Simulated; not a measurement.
RbHO in space group Cmc2_1 (No. 36; Rb on 4a, H on 4a, O on 4a) at seven volumes, the unnamed program at the PBEsol level (PAW), shape and atoms relaxed at each. One row is withheld.

```tsv
V (Å³/atom)	P (GPa)	gap on the k-mesh (eV)
13.740	3.38	4.08
14.193	?	?
14.646	0.92	3.79
15.099	0.00	3.65
15.552	-0.76	3.53
16.005	-1.38	3.42
16.458	-1.85	3.32
```

**Question.** Fit the shown pressures and predict the withheld one.

**Answer.** P = (3/2)B₀(x^(7/2) − x^(5/2))[1 + (3/4)(B′ − 4)(x − 1)] with x = (V₀/V)^(2/3). Least squares on the six rows gives V₀ = 15.097 Å³/atom, B₀ = 27.5 GPa, B′ = 5.64. At V = 14.193, x = 1.0420 and P = 2.02 GPa. The run itself gave 2.04 GPa.

**Question.** Do the same for the gap.

**Answer.** A parabola in y = ln(V/V₀) gives E_g = 3.65 + (-4.2)y + (4)y² eV; at y = -0.0617 that is 3.93 eV. The run gave 3.93 eV.

The first step of the workflow began from a Materials Project structure, measured or hypothetical; the Crystallography Open Database copy checked does not list it. Whether it is the stable phase at ambient conditions was not checked. The PBEsol relaxation kept the symmetry of its start; whether a distortion lowers the energy is not shown. Spin–orbit coupling is left out wherever it is not named.

Potentials: the later of the program's two PAW sets.
